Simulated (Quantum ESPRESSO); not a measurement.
**C (C2/m) under strain**

```xyz
2
Lattice="2.1273 -1.2283 0.0000 2.1273 1.2283 0.0000 -1.3791 0.0000 3.5028" Properties=species:S:1:pos:R:3 pbc="T T T"
C      3.5455     0.0000     0.0003
C     -0.6700     0.0000     3.5025
```
Geometry: a computed entry of the Materials Project; it was not checked against measured cells. It is C in C2/m; whether this form has been observed was not checked. Stability against distortions was not tested. The layers lie 3.5 Å apart; this gap hangs on dispersion, and neither it nor the stacking was checked against the measured crystal.

The last row's change in full: strained by +2 % along the unique axis and by -1 % across it, fractional positions kept; the other rows go along the same path.

Method: field gradients by the PAW reconstruction of the field gradient on a scalar-relativistic PBE ground state (a modified build of Quantum ESPRESSO, JTH datasets), 20 Ha, k-mesh 19×19×11 through Γ. Values are those of the named site's first atom. Cores are frozen. Against all-electron runs on small test molecules, this scheme's |Vzz| missed by +9 % on C. The structure is static (0 K, no zero-point motion).

Unchanged cell: Vzz C (a.u.) = 0.316.

Task: How do these values move along the path (axial strain (%): -2, -1, +1, +2)?

Result: 
| axial strain (%) | Vzz C (a.u.) |
|---|---|
| -2 | 0.325 |
| -1 | 0.321 |
| 0 | 0.316 |
| +1 | 0.311 |
| +2 | 0.307 |
